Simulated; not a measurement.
## Is this WF₃ stable against decomposition?

Theory: DFT PBE, scalar-relativistic, plane waves, PAW. All cells share a 420 eV cutoff and Γ-centred k meshes spaced about 0.3 Å⁻¹ or finer (0.25 for metals, 2π included). No spin polarisation.

Energies over the elements count from the elements' standard structures at the same level (F₂ as a molecule), with no fitted energy shifts.

These are static total energies at zero pressure. Weakly bound directions are ill-defined at this level, which has no dispersion term (WF3 C2/m, WF6 Pnma). These runs have no spin–orbit coupling, which can matter for W.

The competitors are the elements and 3 reference phases of this chemical system (from databases or known types: WF2, WF4, WF6), relaxed at the same level; other known phases may be missing.

The candidate was reached from: a cell proposed by chemical analogy.

```yaml
crystal:
  lattice:
    - [2.30558, -3.99330, 0.00000]
    - [2.30558, 3.99330, 0.00000]
    - [-1.54618, 0.00000, 6.09369]
  atoms:
    - { symbol: W, position: [0.16665, 0.83335, 0.00000] }
    - { symbol: W, position: [0.83335, 0.16665, 0.00000] }
    - { symbol: F, position: [0.75294, 0.75294, 0.77326] }
    - { symbol: F, position: [0.24706, 0.24706, 0.22674] }
    - { symbol: F, position: [0.57612, 0.90519, 0.22690] }
    - { symbol: F, position: [0.09481, 0.42388, 0.77309] }
    - { symbol: F, position: [0.42388, 0.09481, 0.77309] }
    - { symbol: F, position: [0.90519, 0.57612, 0.22690] }
```

Problem. Is it stable, and against what?

Solution. Not stable. Its formation energy is -2.084 eV/atom. The lowest competing mixture at this composition is this:

| phase | space group | source | share of atoms | ΔE_f (eV/atom) |
| --- | --- | --- | --- | --- |
| W | - | element | 0.1250 | 0.000 |
| WF6 | Pnma (No. 62) | Materials Project | 0.8750 | -2.724 |

The mixture lies at -2.384 eV/atom, and the candidate lies 0.30 eV/atom above it. The candidate matches no cell in the subsets of the Crystallography Open Database and the Materials Project at hand. A phase this far over the hull is unlikely to be made.
